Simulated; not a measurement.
## Settings compared: YRu2Pt2

The command:

```bash
dft run input.yaml --threads 1 --pin off --max-ram 2560MiB --backend cpu --events-out ev --progress --plain --runs-dir out
```

The input file (plane waves):

```yaml
crystal:
  lattice:
    - [0.0, 4.115201, 0.0]
    - [4.115201, 0.0, 0.0]
    - [2.057601, 2.057601, -4.722079]
  atoms:
    - { symbol: "Y", position: [0.0, 0.0, 0.0] }
    - { symbol: Ru, position: [0.75, 0.25, 0.5] }
    - { symbol: Ru, position: [0.25, 0.75, 0.5] }
    - { symbol: Pt, position: [0.375, 0.375, 0.25] }
    - { symbol: Pt, position: [0.625, 0.625, 0.75] }
  symmetry: { tolerance: 0.0003 }
kpoints:
  mp_grid: { grid: [5, 5, 5], shift: [0, 0, 0] }
magnetization:
  spin_polarized: false
scf:
  occupations: { method: fermi_dirac }
hamiltonian:
  pseudopotentials: { kind: paw }
  xc: r2scan
basis:
  ecutwfc: 500
output:
  forces: true
  stress: true
  eigenvalues: true
```

Origin of the cell: a known structure type with other elements, at an estimated volume, so it need not be a known compound.

The smearing width isn't typed, so it takes its default of 0.1 eV.

Output of this run (shortened):

```
SCF iter   1: F=—  HF=-40713.155597 eV  Δρ=2.13e-2  dr2=4.26e-1  dr2_τ=1.77e-1
SCF iter   2: F=—  HF=-40713.179071 eV  Δρ=9.57e-3  dr2=8.81e-2  dr2_τ=1.65e-2  defer=1
SCF iter   3: F=—  HF=-40713.179024 eV  Δρ=4.59e-3  dr2=1.55e-2  dr2_τ=1.62e-3  defer=1
SCF iter   4: F=—  HF=-40713.180512 eV  Δρ=1.39e-3  dr2=2.37e-3  dr2_τ=1.45e-4  defer=1
SCF iter   5: F=—  HF=-40713.180533 eV  Δρ=3.85e-4  dr2=1.61e-4  dr2_τ=6.57e-6  defer=1
SCF iter   6: F=—  HF=-40713.180582 eV  Δρ=9.12e-5  dr2=6.61e-6  dr2_τ=4.57e-7  defer=1
SCF iter   7: F=—  HF=-40713.180615 eV  Δρ=3.01e-5  dr2=1.12e-6  dr2_τ=4.07e-8  defer=1
SCF iter   8: F=—  HF=-40713.180616 eV  Δρ=1.28e-5  dr2=1.88e-7  dr2_τ=1.06e-8  defer=1
SCF iter   9: F=-40713.180616 eV  HF=-40713.180616 eV  Δρ=3.62e-6  dr2=2.00e-8  dr2_τ=8.80e-10
SCF 1 converged in 9 iterations: F = -40713.180616 eV  dr2 = 2.00e-8
SCF converged after 9 iterations
Free energy (F): -40713.180616 eV
Harris-Foulkes:  -40713.180616 eV  (|F-HF|=1.18e-8)
Internal energy: -40713.010592 eV  (E = F + TS)
E sigma→0 (E₀):  -40713.095604 eV
Entropy (-TS):   -0.170024 eV (-34.005 meV/atom)
Fermi energy:    21.240228 eV
--- Per-component energies (eV) ---
  E_band       = -621.946193
  E_kinetic    = 2642.296899
  E_local      = -7603.226471  (includes V_loc(G=0)·N_el)
  E_nonlocal   = 1143.782420
  E_hartree    = 2830.021195
  E_xc         = -1047.988768
  E_vxc        = -1447.886902  (∫ρ·V_xc dr)
  E_paw        = -28764.355795  (= ΣΔE_a)
  E_vpaw       = -1111.150925  (= ΣTr[D̂ρ^β])
  E_aug_tail   = 0.000460  (compensation charges beyond the density's cutoff)
  E_vtau       = 94.188458  (kinetic-family band-sum trace: ∫τ·v_τ [+ j·A + Jᵃ·Aᵃ] dr)
  E_ewald      = -9912.301679
  E_core_change = -1.238854  (= ΣΔE_core)
  E_smearing   = -0.170024  (= −TS)
  Σ components = -40713.180616   (vs F -40713.180616, Δ=0.00e0)
--- Forces (eV/Å), atoms counted from 1 ---
  atom   1  Y      0.000000     0.000000     0.000000
  atom   2  Ru    -0.000000    -0.000000    -0.000000
  atom   3  Ru     0.000000     0.000000     0.000000
  atom   4  Pt    -0.000000    -0.000000     2.851164
  atom   5  Pt     0.000000     0.000000    -2.851164
  max |Σ_I F_I| component: 8.88e-16 eV/Å
--- Stress (GPa, compression-positive) ---
       43.321396       0.000000      -0.000000
        0.000000      43.321396      -0.000000
       -0.000000      -0.000000      48.575473
  P = ⅓ Tr σ = 45.0728 GPa (450.728 kbar)
```

The same input was run again with these changes:

1. `scf.occupations.method` fermi_dirac → tetrahedron
2. `kpoints.mp_grid.grid` [5, 5, 5] → [2, 2, 2]; `accuracy` default → medium; `basis.ecutrho_ratio` default → 9
3. `hamiltonian.hubbard` default → { sites: [{ species: "Y", l: d, u_eff: 2.0 }], double_counting: fll }; `hamiltonian.pseudopotentials` { kind: paw } → { kind: nc, accuracy: standard }
4. `crystal.atoms[0].symbol` "Y" → Xx; `scf.max_iter` default → 50

| run | end | SCF iterations | P (GPa) | max force component (eV/Å) | moment (μB) | ΔE(σ→0) (meV/atom) |
| --- | --- | --- | --- | --- | --- | --- |
| base | converged | 9 | 45.07 | 2.851 | – | 0 |
| 1 | converged | 9 | 44.85 | 2.797 | – | 0.00 |
| 2 | converged | 9 | 46.88 | 1.883 | – | 43.40 |
| 3 | converged | 10 | 46.95 | 2.791 | – | – |
| 4 | input refused | 0 | – | – | – | – |

Energies are compared only where functional, datasets, charge and starting cell are the same.

Not properties of the system: run 2 (too coarse or loose: `kpoints.mp_grid.grid` = [2, 2, 2]).

Caveats of the base run: no moments, though an odd count or open d shells may carry them; no spin-orbit coupling, though heavy elements are present; the given cell is far from equilibrium, with atoms too close or a volume far off; the k mesh is coarse if the cell is a metal.

Run 1: forces and stress under tetrahedra may miss the slope of the energy.
Run 3: the cutoff lies below the datasets' advice; the norm-conserving files were made for PBE, not for this functional.

The base run ran for 9.5 s of wall time on 1 CPU thread(s) of a shared host, from the program's own first density.
